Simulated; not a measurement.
Cr₂CO₂:
```yaml
crystal:
  lattice:
    - [2.68792, 0.00000, 0.00000]
    - [-1.34396, 2.32780, 0.00000]
    - [0.00000, 0.00000, 36.00000]
  atoms:
    - { symbol: O, position: [0.00000, 0.00000, 0.43313] }
    - { symbol: Cr, position: [0.66667, 0.33333, 0.46433] }
    - { symbol: C, position: [0.00000, 0.00000, 0.50000] }
    - { symbol: Cr, position: [0.33333, 0.66667, 0.53567] }
    - { symbol: O, position: [0.00000, 0.00000, 0.56687] }
```
The layer is periodic in x and y and isolated along z.

Relaxed with PBE.

Problem. All from the unnamed program at the PBE level (PAW), unless another level is named. Give the electronic character.

Solution. metallic.

Problem. Predict the work function.

Solution. 7.60 eV.

Space group P-3m1 (M2XT2 MXene (hcp sites)-type). The layer was typed in or built on a layer type; whether it exists free-standing was not checked. The cell was relaxed with PBE under the symmetry of its start; whether a distortion lowers the energy is not shown. The workflow began spin-polarised and lost its moments. No Hubbard U is applied. The compound may be a true metal, but semilocal functionals without U, or a wrong spin order, can also close a gap.

Potentials: the later of the program's two PAW sets.
